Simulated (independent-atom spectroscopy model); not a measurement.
**X-ray reflectivity of Cr / Al₂O₃**

Calculated: specular X-ray reflectivity by Parratt recursion with Névot-Croce roughness and Henke factors; no beam divergence or background; θ is the grazing angle of incidence, not 2θ. Photon energy 8047.8 eV; layers from the top.

```tsv
layer	density (g/cm³)	thickness (nm)	roughness of its top (nm)
Cr	6.82	1.85	0.43
Al₂O₃	3.95	substrate	0.44
```

| θ (°) | log₁₀ R |
| --- | --- |
| 0.1 | -0.02 |
| 0.15 | -0.03 |
| 0.2 | -0.05 |
| 0.25 | -0.07 |
| 0.3 | -0.54 |
| 0.35 | -1.06 |
| 0.4 | -1.36 |
| 0.45 | -1.57 |
| 0.5 | -1.75 |
| 0.55 | -1.90 |
| 0.6 | -2.03 |
| 0.65 | -2.15 |
| 0.7 | -2.26 |
| 0.75 | -2.36 |
| 0.8 | -2.46 |
| 0.85 | -2.55 |
| 0.9 | -2.65 |
| 0.95 | -2.74 |
| 1 | -2.83 |
| 1.05 | -2.92 |
| 1.1 | -3.00 |
| 1.15 | -3.09 |
| 1.2 | -3.18 |
| 1.25 | -3.27 |
| 1.3 | -3.36 |
| 1.35 | -3.45 |
| 1.4 | -3.55 |
| 1.45 | -3.64 |
| 1.5 | -3.74 |
| 1.55 | -3.84 |
| 1.6 | -3.94 |
| 1.65 | -4.04 |
| 1.7 | -4.15 |
| 1.75 | -4.25 |
| 1.8 | -4.36 |
| 1.85 | -4.48 |
| 1.9 | -4.59 |
| 1.95 | -4.71 |
| 2 | -4.83 |
| 2.05 | -4.96 |
| 2.1 | -5.08 |
| 2.15 | -5.21 |
| 2.2 | -5.33 |
| 2.25 | -5.45 |
| 2.3 | -5.57 |
| 2.35 | -5.68 |
| 2.4 | -5.78 |
| 2.45 | -5.87 |
| 2.5 | -5.94 |
| 2.55 | -6.00 |
| 2.6 | -6.05 |
| 2.65 | -6.09 |
| 2.7 | -6.12 |
| 2.75 | -6.15 |
| 2.8 | -6.18 |
| 2.85 | -6.21 |
| 2.9 | -6.24 |
| 2.95 | -6.27 |
| 3 | -6.31 |
| 3.05 | -6.35 |

The reflectivity stays below one half from 0.3° on. Away from its ends the grid shows no minima deeper than 0.02 in log₁₀ R, and log₁₀ R is -6.3 at 3.05°.
